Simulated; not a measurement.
Values for one crystal, relaxed and computed with an electronic-structure code at the PBEsol level (PAW); other levels are named.

- Volume per atom: 27.21 Å³
- Electronic character: no gap, with almost no states at the Fermi level (zero-gap or semimetallic)
- Formation energy from the elements (no fitted shifts): -0.71 eV/atom
- Density of states at the Fermi level: 0.00 states/eV per atom (mean over ±0.08 eV)
- Pressure derivative B′: 6.1
- Bulk modulus (Birch–Murnaghan fit): 32.5 GPa

**Question.** Pick the material that matches.
(A) BaAg2SnSe4, I222 (Ba on 2a, Ag on 4j, Sn on 2c, Se on 8k)
(B) TaSe2, P6_3/mmc (Ta on 2c, Se on 4f)
(C) InAgTe2, P-4m2 (In on 1c, Ag on 1a, Te on 2g)
(D) SnGe, CsCl type

**Answer.** A, BaAg2SnSe4, I222 (Ba on 2a, Ag on 4j, Sn on 2c, Se on 8k)

The first step of the workflow began from a Materials Project structure, measured or hypothetical; the Crystallography Open Database files this formula in space group No. 23, but the cells were not matched. Whether it is the stable phase at ambient conditions was not checked. The cell was relaxed with PBEsol under the symmetry of its start; whether a distortion lowers the energy is not shown. The run is not spin-polarised. The references are the lowest solids computed at this level, not always the standard phases. Spin–orbit coupling is left out wherever it is not named.

Potentials: the later of the program's two PAW sets.
